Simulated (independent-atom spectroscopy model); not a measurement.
Calculated thin-foil intensities (RBEB ionisation, xraylib yields and rates) for an ideal detector. Only a fixed set of main lines is modelled (Kα, Kβ; from Sc Lℓ, Lη, Lα, Lβ1-4,6,15, Lγ1-3; from Gd Mα and Mβ, which are rough), and Siegbahn partners within 80 eV are merged at their weighted mean. Lines under 0.5 % are left out. Conditions: 60 keV beam, spectrum up to 10 keV.

Question: Every element of the compound shows at least one peak. Which elements are present, and in what ratio?

| energy (keV) | relative intensity |
| --- | --- |
| 1.522 | 100.0 |
| 1.570 | 25.8 |
| 3.485 | 3.7 |
| 3.780 | 1.2 |
| 3.936 | 97.7 |
| 4.221 | 43.5 |
| 4.292 | 17.7 |
| 4.371 | 0.79 |
| 4.508 | 13.7 |
| 4.803 | 6.2 |
| 5.065 | 3.8 |
| 6.545 | 2.0 |
| 7.411 | 45.7 |
| 8.313 | 3.6 |
| 8.402 | 18.5 |
| 8.537 | 4.7 |
| 8.757 | 7.8 |
| 9.780 | 3.3 |

In this model the signal per atom, relative to the largest, is 1.00 for the peak at 1.522, 0.488 for the peak at 3.936.

Answer: YbI₂. Assignments: 1.522 Yb Mα1,2, 1.570 Yb Mβ, 3.485 I Lℓ, 3.780 I Lη, 3.936 I Lα1,2, 4.221 I Lβ1, 4.292 I Lβ3,4, 4.371 I Lβ6, 4.508 I Lβ2,15, 4.803 I Lγ1, 5.065 I Lγ2,3, 6.545 Yb Lℓ, 7.411 Yb Lα1,2, 8.313 Yb Lβ4, 8.402 Yb Lβ1, 8.537 Yb Lβ3, 8.757 Yb Lβ2,15, 9.780 Yb Lγ1. Intensity over signal per atom gives Yb 100.0/1.00 ≈ 100, I 97.7/0.488 ≈ 200, in the ratio 1 : 2.
